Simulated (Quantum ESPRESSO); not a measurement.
# WS2: field gradients at the nuclei

```
WS2
1.0
    1.59244     0.91939     6.48980
   -1.59244     0.91939     6.48980
    0.00000    -1.83879     6.48980
W S
1 2
Cartesian
  0.00000   0.00000   0.01304
  0.00000   0.00000   8.06253
  0.00000   0.00000   4.94367
```
The cell comes from the Materials Project (a computed structure). It is WS2 in R3m; whether this form has been observed was not checked. Stability against distortions was not tested. Forces on the atoms reach 0.21 eV/Å at this level. The run has no spin polarisation.

Principal values are ordered |Vxx| ≤ |Vyy| ≤ |Vzz|, η = (Vxx − Vyy)/Vzz, and C_Q = eQVzz/h is given by its size. Cores are frozen. Against all-electron runs on small test molecules, this scheme's |Vzz| missed by −3 % on S. W had no test against all-electron runs. Spin–orbit coupling is left out, a limit on W.

Quadrupole moments taken as inputs (sizes, barn, from the tables of PySCF and pymatgen): ³³S 0.0678.

What do the calculations give at each independent site (field gradients by PBE PAW (JTH datasets; density from pw.x of a modified build of Quantum ESPRESSO, gradients reconstructed from it by a script), 20 Ha, k-mesh 8×8×8 through Γ)?


```csv
site,site symmetry,Vzz (a.u.),η_Q,∣C_Q∣ (MHz)
W (atom 1),3m,-1.648,0.00,–
S1 (atom 2),3m,-0.493,0.00,7.85 (³³S)
S2 (atom 3),3m,-0.500,0.00,7.96 (³³S)
```
